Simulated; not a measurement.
CsBr (rocksalt), relaxed with r2SCAN, was run under altered settings. All numbers are computed, without spin polarisation but where a row says otherwise.

```xyz
2
Lattice="0.0000 3.6570 3.6570 3.6570 0.0000 3.6570 3.6570 3.6570 0.0000" Properties=species:S:1:pos:R:3 pbc="T T T"
Cs    0.0000    0.0000    0.0000
Br    3.6570    3.6570    3.6570
```

The base run's other keys:
```yaml
kpoints:
  mp_grid: { grid: [4, 4, 4] }
hamiltonian:
  xc: hse06
scf:
  occupations: { method: fixed }
  n_extra_bands: 4
```

It takes 11 iterations with 1917 plane waves at 420 eV and 8 k points, and leaves a mean stress of +0.18 GPa. The gap over this mesh is 5.468 eV.

Outcomes, with energy and stress as changes against the base:
```
                                    setting    outcome  ΔF (meV/atom)  Δ mean stress (GPa)  gap on the mesh (eV)  iterations
   PBE hybrid, exx coeff 1.0, omega 0.5 1/Å  converged              –                 -0.5                 6.662          20
      PBE hybrid, exx coeff 1.5, unscreened    refused              –                    –                     –           –
   PBE hybrid, exx coeff 0.1, omega 0.3 1/Å  converged              –                 +0.1                 4.703           9
PBE hybrid, exx coeff 0.3, omega 0.2078 1/Å  converged              –                  0.0                 5.697          11
            kpoints.mp_grid.grid: [5, 5, 5]  converged            0.0                  0.0                 5.468          11
```
A dash marks a value that wasn't obtained or can't be compared. Stress is positive in compression.

- PBE hybrid, exx coeff 1.0, omega 0.5 1/Å. That is 100 % exact exchange, screened with ω = 0.5 1/Å, against HSE06's 25 % screened at 0.208 1/Å. The mean stress moves by -0.5 GPa and the gap on the mesh by +1.195 eV (to 6.662). Totals of different functionals aren't comparable.
- PBE hybrid, exx coeff 1.5, unscreened. The program doesn't start. Error: invalid value for `hamiltonian.xc.exx.coeff`: must be finite and in (0, 1]; got 1.5
- PBE hybrid, exx coeff 0.1, omega 0.3 1/Å. That is 10 % exact exchange, screened with ω = 0.3 1/Å, against HSE06's 25 % screened at 0.208 1/Å. The mean stress moves by +0.1 GPa and the gap on the mesh by -0.765 eV (to 4.703). Totals of different functionals aren't comparable.
- PBE hybrid, exx coeff 0.3, omega 0.2078 1/Å. That is 30 % exact exchange, screened with ω = 0.2078 1/Å, against HSE06's 25 % screened at 0.208 1/Å. The mean stress moves by 0.0 GPa and the gap on the mesh by +0.229 eV (to 5.697). Totals of different functionals aren't comparable.

Within 1 meV an atom, 0.1 GPa and 0.005 eV of the base stay: kpoints.mp_grid.grid: [5, 5, 5].

The runs are scalar-relativistic, without spin-orbit coupling.

The stress of a hybrid is loosely converged in these runs.

Time and hardware: 5 of the runs behind this (inputs of 2 atoms) took 9.1 to 17 s of wall time each (median 9.9 s), on 4 threads (processor not recorded). Of these: HSE06 single point, 9.9 s. Launch command: `dft run input.yaml --threads 4 --pin off --max-ram 3686MiB --backend cpu --events-out ev --progress --plain --runs-dir out`. The program was a development build.
